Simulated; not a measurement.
AgSbTe$_{2}$ in space group R-3m (No. 166; Ag on 3b, Sb on 3a, Te on 6c) is relaxed with DFT-PBE with PAW potentials. What lattice parameters of the conventional cell result?

a = 4.354 Å, c = 20.937 Å.

Give the free coordinates with the occupied sites.

In one choice of origin and axes:

| atom | site | symmetry | x | y | z |
|---|---|---|---|---|---|
| Ag | 3b | -3m | 0.0000 | 0.0000 | 0.5000 |
| Sb | 3a | -3m | 0.0000 | 0.0000 | 0.0000 |
| Te | 6c | 3m | 0.0000 | 0.0000 | 0.2458 |

Is it a metal or does it have a gap at this level?

No gap at this level.

The workflow started from a Materials Project entry (that database holds measured and hypothetical structures alike); the Crystallography Open Database files this formula in space group No. 166, but the cells were not matched. Whether it is the stable phase at ambient conditions was not checked. The PBE relaxation kept the symmetry of its start; its stability against distortions is not shown here. No spin polarisation was allowed. Scalar-relativistic: spin–orbit coupling is off unless named, which matters more the heavier the elements.

Potentials: the later of the program's two PAW sets.
